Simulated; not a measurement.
MnGe$_{2}$N$_{4}$:
```
CELL_PARAMETERS angstrom
      3.04359     0.00000     0.00000
     -1.52179     2.63582     0.00000
      0.00000     0.00000    40.00000
ATOMIC_POSITIONS crystal
  N  0.33333 0.66667 0.41272
  Ge 0.66667 0.33333 0.42817
  N  0.66667 0.33333 0.47513
  Mn 0.00000 0.00000 0.50000
  N  0.33333 0.66667 0.52487
  Ge 0.33333 0.66667 0.57183
  N  0.66667 0.33333 0.58728
```
The run is spin-polarised; directions of the spins, atom by atom: 0 0 0 ↑ 0 0 0.
The layer is periodic in x and y and isolated along z.

Relaxed with PBE.

Task: All from PBE in a plane-wave PAW code, unless another level is named. Give the ionisation potential (Kohn–Sham).

Result: 6.23 eV.

Task: Next, the conduction-band minimum?

Result: at M.

Task: And the valence-band maximum?

Result: on the Γ–M line, 28 % of the way from Γ.

Task: And the electron affinity (Kohn–Sham)?

Result: 5.53 eV.

Space group P-3m1 (MA2Z4 (octahedral core, outer Z over the far inner Z)-type). The layer was typed in or built on a layer type; whether it exists free-standing was not checked. Symmetry was held in the PBE relaxation; whether a distortion lowers the energy is not shown. All values are for the ferromagnetic order, which is not the ground state found: on coarse meshes, an antiferromagnetic order in a doubled cell came out slightly lower in energy (-2003.5832 against -2003.5824 eV/atom), with a wider gap (0.88 against 0.71 eV). No Hubbard U is applied. Spin–orbit coupling is left out wherever it is not named.

Potentials: the later of the program's two PAW sets.

Edges and masses are those of Kohn–Sham bands, whose gap is no quasiparticle gap.
